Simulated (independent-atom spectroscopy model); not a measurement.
## Nd₃SiAgSe₇: ion backscattering

Material: Nd₃SiAgSe₇, density 6.107 g/cm³ (from a DFT-relaxed cell). Simulated ion backscattering from a thin film (Rutherford cross sections with L'Ecuyer screening, mean atomic weights, no energy loss or resonances); ideal resolution, and atoms about as light as the ion give no peak.

Conditions: 2 MeV ⁷Li ions, scattering angle 120°.

```csv
energy (keV),assignment,relative intensity,kinematic factor,cross section (b/sr)
928,Si,1.7,0.4641,0.941
1531,Se,75.2,0.7654,5.89
1645,Ag,20.5,0.8225,11.2
1728,Nd,100.0,0.8641,18.3
```

Question: How do the shares of the listed intensity compare with the atomic fractions?

Answer: Nd: 50.7 % of the intensity, 25.0 % of the atoms; Se: 38.1 % of the intensity, 58.3 % of the atoms; Ag: 10.4 % of the intensity, 8.3 % of the atoms; Si: 0.9 % of the intensity, 8.3 % of the atoms. The Rutherford cross section grows roughly as Z².
